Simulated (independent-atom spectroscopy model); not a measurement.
# X-ray reflectivity of TiO₂ / Al₂O₃

Calculated: specular X-ray reflectivity by Parratt recursion with Névot-Croce roughness and Henke factors; no beam divergence or background; θ is the grazing angle of incidence, not 2θ. Photon energy 17479.3 eV; layers from the top.

| layer | density (g/cm³) | thickness (nm) | roughness of its top (nm) |
| --- | --- | --- | --- |
| TiO₂ | 3.96 | 3.05 | 0.3 |
| Al₂O₃ | 3.95 | substrate | 0.95 |

```
θ (°)  log₁₀ R
  0.1    -0.01
 0.15    -0.93
  0.2    -1.75
 0.25    -2.24
  0.3    -2.62
 0.35    -2.92
  0.4    -3.17
 0.45    -3.40
  0.5    -3.60
 0.55    -3.79
  0.6    -3.96
 0.65    -4.13
  0.7    -4.29
 0.75    -4.44
  0.8    -4.58
 0.85    -4.72
  0.9    -4.85
 0.95    -4.98
    1    -5.11
 1.05    -5.23
  1.1    -5.35
 1.15    -5.47
  1.2    -5.59
 1.25    -5.71
  1.3    -5.83
 1.35    -5.94
  1.4    -6.06
 1.45    -6.17
  1.5    -6.28
 1.55    -6.40
  1.6    -6.51
 1.65    -6.63
  1.7    -6.74
 1.75    -6.86
  1.8    -6.97
 1.85    -7.09
  1.9    -7.20
 1.95    -7.32
    2    -7.44
 2.05    -7.56
```

The reflectivity stays below one half from 0.15° on. Away from its ends the grid shows no minima deeper than 0.02 in log₁₀ R, and log₁₀ R is -7.6 at 2.05°.
